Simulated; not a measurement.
Relaxed candidate structures of TiSi2:

A. Fm-3m (No. 225), cF12, fluorite type; a = b = c = 5.880 Å, α = β = γ = 90.00°; Ti 4a (0.000, 0.000, 0.000); Si 8c (0.250, 0.250, 0.250)

B. P6/mmm (No. 191), hP9; a = b = 5.198 Å, c = 6.425 Å, α = β = 90.00°, γ = 120.00°; Si 6i (0.500, 0.500, 0.315); Ti 1b (0.000, 0.000, 0.500); Ti 2c (0.333, 0.667, 0.000)

C. P4₂/mnm (No. 136), tP6; a = 6.701 Å, b = 6.701 Å, c = 2.577 Å, α = 90.00°, β = 90.00°, γ = 90.00°; Ti 2a (0.000, 0.000, 0.000); Si 4g (0.235, 0.235, 0.500)

D. Fddd, origin choice 1 (No. 70), oF24, AFLOW prototype A2B_oF24_70_e_a (C54, as in TiSi2); a = 4.7601 Å, b = 8.1802 Å, c = 8.4998 Å, α = 90.00°, β = 90.00°, γ = 90.00°; Si 16f (0.000, 0.336, 0.000); Ti 8a (0.000, 0.000, 0.000)

E. P4/mmm (No. 123), tP3; a = 3.462 Å, b = 3.462 Å, c = 4.929 Å, α = 90.00°, β = 90.00°, γ = 90.00°; Si 1d (0.500, 0.500, 0.500); Si 1a (0.000, 0.000, 0.000); Ti 1b (0.000, 0.000, 0.500)

Task: Put the candidates in order of energy per atom, lowest first, for PBEsol (plane waves to 420 eV, PAW, scalar-relativistic).

Result: D (reference), B (+0.50 eV/atom), A (+0.76 eV/atom), C (+0.95 eV/atom), E (+1.01 eV/atom)

The lowest structure calculated, Cmcm, oS12, AFLOW prototype A2B_oC12_63_2c_c (C49, as in ZrSi2), is not among these; it lies under 0.01 eV/atom below the lowest of them. Each run could gain symmetry but not lose that of its start, so entries can be saddle points. D has the C54 structure known for TiSi2; A, B, C and E are generated cells that were not matched to a known phase here. Static energies at zero pressure. Each cell has its own k-point mesh; energy differences are given only to the digits this allows. No spin polarisation in the result. A magnetic state may lie lower.
